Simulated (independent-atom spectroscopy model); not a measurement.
# Angle-resolved photoemission from 0.62 nm W on SiC

Calculated: angle-resolved photoelectron peak ratio of a uniform film on a substrate, with effective attenuation lengths from TPP-2M inelastic mean free paths (nominal band gaps) corrected for elastic scattering by the single-scattering albedo, Dirac-Hartree-Slater cross sections, magic-angle geometry in the dipole approximation. Angles are from the surface normal. Film W (18.66 g/cm³) on SiC (3.21 g/cm³), photon energy 5414.7 eV, peaks W 3d5/2 (film) and Si 1s (substrate).

Attenuation lengths: 3.20 nm for the film peak in the film, 3.18 nm for the substrate peak in the film and 5.94 nm in the substrate.

The ratio is R = R∞·[1 − exp(−d/(L_f cos θ))]/exp(−d/(L_s cos θ)), with L_f and L_s the first two lengths and R∞ = 2.540 the ratio of the bulk signals, which holds the third.

```
emission angle (°)  film/substrate ratio
                 0                 0.544
                10                 0.553
                20                 0.582
                30                 0.638
                40                 0.732
                45                 0.802
                50                 0.895
                55                  1.02
```
